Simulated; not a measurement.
What settings do to one calculation: Ge started on a P site next to a P vacancy in zincblende InP, 15 atoms, charge −1

unnamed code (PAW, plane waves), atoms fixed. The base input:

```yaml
crystal:
  lattice:
    - [0.000000, 5.878010, 5.878010]
    - [5.878010, 0.000000, 5.878010]
    - [5.878010, 5.878010, 0.000000]
  atoms:
    - { symbol: In, position: [0.000126, 0.999758, 0.996672], spin: 0.429 }
    - { symbol: In, position: [0.502803, 0.496248, 0.501390], spin: 0.429 }
    - { symbol: In, position: [0.004468, 0.994790, 0.505047], spin: 0.429 }
    - { symbol: In, position: [0.503433, 0.494460, 0.001081], spin: 0.429 }
    - { symbol: In, position: [0.995838, 0.498924, 0.007391] }
    - { symbol: In, position: [0.502644, 0.000590, 0.498307], spin: 0.429 }
    - { symbol: In, position: [0.503505, 0.998911, 0.001204] }
    - { symbol: In, position: [0.004843, 0.496674, 0.503133], spin: 0.429 }
    - { symbol: P, position: [0.125189, 0.121515, 0.128977] }
    - { symbol: P, position: [0.623591, 0.624233, 0.126647] }
    - { symbol: P, position: [0.126721, 0.621100, 0.125846] }
    - { symbol: P, position: [0.623492, 0.124376, 0.626799] }
    - { symbol: P, position: [0.621200, 0.118613, 0.126639] }
    - { symbol: P, position: [0.127078, 0.622897, 0.622040] }
    - { symbol: Ge, position: [0.624206, 0.623790, 0.624702], spin: 0.429 }
  symmetry: { detect: false }
kpoints:
  mp_grid: { grid: [1, 1, 1], shift: [0.25, 0.25, 0.25] }
hamiltonian:
  xc: pbesol
total_charge: -1
magnetization:
  spin_polarized: true
scf:
  occupations: { method: fermi_dirac, width: 0.01 }
output:
  forces: true
  eigenvalues: true
  populations: true
  charged_corrections: { epsilon: 12.5 }
```

Command:

```sh
dft run in.yaml --threads 2 --pin off --max-ram 19000MiB --runs-dir r --events-out ev --progress --plain
```

It converged in 14 iterations and 8.2 s of wall time on 2 threads of an EPYC 7R13 processor, on a host shared with other runs; peak host memory 0.93 GiB; largest force component 0.59 eV/Å. The cutoff was the default, 420 eV. The base isn't a converged reference: it has few k points, and its atoms are unrelaxed. Each run below changes the keys shown and caps the iterations.

```
run                                                                       changed     ending  iterations  free energy less the base (meV per atom)  rms change of forces (eV/Å)  change of pressure (GPa)  wall time (s, shared host)
  1                                                  n_extra_bands 0, max_iter 60    refused           –                                         –                            –                         –                           –
  2                                                  max_iter 80, total_charge -2  converged          15                                other zero                        0.261                         –                     8.1 CPU
  3                             ecutrho_ratio 1, dr2_threshold 1e-12, max_iter 60  converged          18                                    -178.7                        0.024                         –                     7.4 CPU
  4            xc_grid 3 (2 is the default), initial_magnetization 8, max_iter 70  converged          15                                       0.0                        0.000                         –                     9.3 CPU
  5                                     xc_grid 3 (2 is the default), max_iter 90  converged          14                                       0.0                        0.000                         –                     8.8 CPU
  6                                                 dispersion rvv10, max_iter 80    refused           –                                         –                            –                         –                           –
  7                                    xc_grid 2 (2 is the default), max_iter 100  converged          14                                       0.0                        0.000                         –                     9.1 CPU
  8  accuracy low (cutoff and grids as in the base), max_iter 80, total_charge -2  converged          15                                other zero                        0.261                         –                      10 CPU
```

«Other zero»: another functional, charge or dispersion term moves the zero of energy, so the difference says nothing of accuracy.

**Question.** Which changes leave the result alone, and which of the same physical model moves the forces most?

**Answer.** The forces move by under 0.002 eV/Å in runs 4, 5, 7. Run 3 (ecutrho_ratio 1, dr2_threshold 1e-12, max_iter 60) moves them most among the runs with the same functional, charge and dispersion term, by 0.024 eV/Å.

**Question.** Why did some runs give no result?

**Answer.** - run 1: inconsistent input (scf.n_extra_bands): n_bands = 75 cannot host the net starting moment |Σ_I m_I| = 3.0030 μB: with N_el = 149 the majority spin channel must hold (N_el + |M|)/2 = 76.0015 electrons at no more than one per band — at least 77 bands (75 bands …
- run 6: inconsistent input (hamiltonian.dispersion, hamiltonian.xc): `dispersion: rvv10` has no transferable b for PBE exchange — Sabatini et al. (2013) fitted b=6.3 to rPW86, and the PBE refits of Peng & Perdew (2017) are task-dependent (b=6.6 S22 / b=10.0 layered). …
